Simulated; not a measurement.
Task: Name crystals whose computed values (the unnamed program at the PBEsol level (PAW)) fall in these windows: G_Hill (GPa) 150 to 190; highest Γ mode, no LO–TO term (cm⁻¹) 450 to 550.

Result: 

| crystal | G_Hill (GPa) | highest Γ mode, no LO–TO term (cm⁻¹) |
|---|---|---|
| HfN, rock salt | 167 | 502 |
| TiC, rock salt | 189 | 542 |
| WN, P-6m2 (N on 1a, W on 1d) | 178 | 479 |
Others may fit too.

Standing as an ambient phase not checked: WN, P-6m2 (N on 1a, W on 1d). All cells were relaxed under the symmetry of their starts (and spin orders); stability against distortions was not tested throughout. Rows with no word on spin ran without spin polarisation. Spin–orbit coupling is left out wherever it is not named.

Potentials: the earlier of the program's two PAW sets. The files were generated under PBE; for other functionals the program regenerates the frozen cores, and for LDA and PBEsol the local potential too.
